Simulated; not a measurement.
Formation energies at 0 K from PBE in a plane-wave PAW code, against the elements in the same set-up, with no fitted corrections:

| phase | ΔH_f (eV/atom) |
|---|---|
| Y3Si5, P-62m (Y on 3f, Si on 2d, Si on 3g) | -0.691 |
| YRh2, cubic Laves (MgCu2 type) | -0.736 |
| Y3Si, Fm-3m (Si on 4a, Y on 4b, Y on 8c) | -0.020 |
| YSi, Cmcm (Y on 4c, Si on 4c) | -0.864 |
| YSi2, I4_1/amd (Y on 4a, Si on 8e) | -0.552 |
| YRh, CsCl type | -0.831 |
| Y2Si, P4/nmm (Y on 2a, Y on 2c, Si on 2c) | -0.540 |
| SiRh, P-6m2 (Rh on 1a, Si on 1f) | -0.686 |
| YRh5, P6/mmm (Rh on 2c, Y on 1a, Rh on 3g) | -0.294 |

Q: Is YSi2Rh2, I4/mmm (Y on 2a, Si on 4e, Rh on 4d) stable against these phases and the elements? Estimate its formation energy too.

A: Its ΔH_f is -1.127 eV/atom. The lowest competing mixture is 0.60 SiRh + 0.20 YSi + 0.20 YRh (fractions of atoms) at -0.750 eV/atom, so it lies 377 meV/atom below it and is stable within this set. The full set behind this holds at least three quarters of the ordered compounds of these elements in the selection from the Crystallography Open Database that was checked; others could change the result. The SiRh in the mixture is a hypothetical WC-type cell. Real RhSi takes other structures (FeSi and MnP types), which are not in the table, so the margin is an upper bound.

Constructed cells (a structure type filled with these elements, in neither database checked): Y3Si, Fm-3m (Si on 4a, Y on 4b, Y on 8c); Y2Si, P4/nmm (Y on 2a, Y on 2c, Si on 2c); SiRh, P-6m2 (Rh on 1a, Si on 1f). Typed or built starts, not in the databases checked: Y3Si5, P-62m (Y on 3f, Si on 2d, Si on 3g). Standing as an ambient phase not checked: YSi2Rh2, I4/mmm (Y on 2a, Si on 4e, Rh on 4d); YRh2, cubic Laves (MgCu2 type); YSi, Cmcm (Y on 4c, Si on 4c); YSi2, I4_1/amd (Y on 4a, Si on 8e); YRh, CsCl type; YRh5, P6/mmm (Rh on 2c, Y on 1a, Rh on 3g). Unstable at this level: Y3Si, Fm-3m (Si on 4a, Y on 4b, Y on 8c). All cells were relaxed under the symmetry of their starts (and spin orders); stability against distortions was not tested throughout. Rows with no word on spin ran without spin polarisation. Spin–orbit coupling is left out wherever it is not named.

Potentials: the later of the program's two PAW sets.

Formation energies count from the lowest solids of the elements computed at the same level, not from gases.
